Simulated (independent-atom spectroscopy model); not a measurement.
Simulated ion backscattering from a thin film (Rutherford cross sections with L'Ecuyer screening, mean atomic weights, no energy loss or resonances); ideal resolution, and atoms about as light as the ion give no peak. Conditions: 0.2 MeV ¹H ions, scattering angle 170°.

Problem. Which composition gives this spectrum?

| energy (keV) | relative intensity |
| --- | --- |
| 111.9 | 2.4 |
| 155.7 | 26.6 |
| 186.9 | 100.0 |

In this model the signal per atom, relative to the largest, is 0.0121 for the peak at 111.9, 0.0886 for the peak at 155.7, 1.00 for the peak at 186.9.

A. Li₃Co₄O₈
B. Li₂CoO₃
C. Li₂Co₃O₆
D. LiCo₃O₆

Solution. B. Assignments: 111.9 Li, 155.7 O, 186.9 Co. Intensity over signal per atom gives Li 2.4/0.0121 ≈ 200, O 26.6/0.0886 ≈ 300, Co 100.0/1.00 ≈ 100, in the ratio 2 : 3 : 1.
